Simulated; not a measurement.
Y2F2N:
```yaml
crystal:
  lattice:
    - [3.40593, 0.00000, 0.00000]
    - [-1.70296, 2.94962, 0.00000]
    - [0.00000, 0.00000, 37.00000]
  atoms:
    - { symbol: F, position: [0.00000, 0.00000, 0.42658] }
    - { symbol: Y, position: [0.66667, 0.33333, 0.46270] }
    - { symbol: N, position: [0.00000, 0.00000, 0.50000] }
    - { symbol: Y, position: [0.33333, 0.66667, 0.53730] }
    - { symbol: F, position: [0.00000, 0.00000, 0.57342] }
```
The run is spin-polarised and ferromagnetic, with small parallel moments of about 0.2 μB on the two Y atoms.
Free-standing layer in the xy plane with vacuum along z and no interaction between images.

Relaxed with PBE.

**Question.** All from the unnamed program at the PBE level (PAW), unless another level is named. Give the electronic character.

**Answer.** metallic.

**Question.** Give the work function.

**Answer.** 4.20 eV.

Space group P-3m1 (M2XT2 MXene (hcp sites)-type). The layer was typed in or built on a layer type; whether it exists free-standing was not checked. Symmetry was held in the PBE relaxation; its stability against distortions is not shown here. Spin order of the final state: ferromagnetic, not a proven ground state. No Hubbard U is applied.

Potentials: the later of the program's two PAW sets.
